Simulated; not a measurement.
Data:

LiB3N3:
```
LiB3N3
1.0
    4.39853     0.00000     0.00000
   -2.19926     3.80923     0.00000
    0.00000     0.00000     7.09922
N B Li
6 6 2
Direct
  0.32969   0.32969   0.75000
  0.67031   0.00000   0.75000
  0.00000   0.67031   0.75000
  0.67031   0.67031   0.25000
  0.00000   0.32969   0.25000
  0.32969   0.00000   0.25000
  0.33843   0.00000   0.75000
  0.66157   0.66157   0.75000
  0.00000   0.33843   0.75000
  0.66157   0.00000   0.25000
  0.00000   0.66157   0.25000
  0.33843   0.33843   0.25000
  0.00000   0.00000   0.00000
  0.00000   0.00000   0.50000
```

This is the PBE+D3(BJ)-relaxed structure.

**Question.** All from plane-wave PAW PBE+D3(BJ), unless another level is named. Estimate the electronic character.

**Answer.** metallic (no gap).

**Question.** Predict the density of states at the Fermi level.

**Answer.** 0.30 states/eV per atom (mean over ±0.08 eV).

**Question.** Predict the formation energy from the elements (no fitted shifts).

**Answer.** -0.87 eV/atom.

Space group P6_3/mcm. A made-up cell: these elements were put on the sites of a structure type; neither database checked (COD, Materials Project) lists it. Its standing as an ambient phase is unchecked. Symmetry was held in the PBE+D3(BJ) relaxation; its stability against distortions is not shown here. The references are the lowest solids computed at this level, not always the standard phases (solids in place of the gases).

Potentials: the later of the program's two PAW sets.
